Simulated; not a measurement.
Data:

SnS:
```
SnS
1.0
   11.34546     0.00000     0.00000
    0.00000     3.95611     0.00000
    0.00000     0.00000     4.55355
Sn S
4 4
Cartesian
  7.04409   0.98903   1.65927
  4.30137   2.96708   2.89428
  9.97410   2.96708   3.93604
  1.37136   0.98903   0.61750
  3.94863   0.98903   0.05601
  7.39683   2.96708   4.49753
  1.72410   2.96708   2.33279
  9.62136   0.98903   2.22076
```

This is the r²SCAN-relaxed structure. x, y and z are the axes in which the lattice vectors are written.

**Question.** All from r²SCAN in a plane-wave PAW code, unless another level is named. Give the smallest direct gap on the standard path.

**Answer.** 1.51 eV.

**Question.** And the formation energy from the elements (no fitted shifts)?

**Answer.** -0.49 eV/atom.

**Question.** And the valence-band maximum?

**Answer.** on the Γ–Z line, 92 % of the way from Γ (k = 0.000, 0.000, 0.461).

Space group Pnma. The cell was relaxed with r²SCAN under the symmetry of its start. A crystal of weakly bound layers computed without a dispersion correction: the cell and the soft elastic constants depend strongly on that. The references are the lowest solids computed at this level, not always the standard phases. Spin–orbit coupling is left out wherever it is not named.

Potentials: the earlier of the program's two PAW sets.
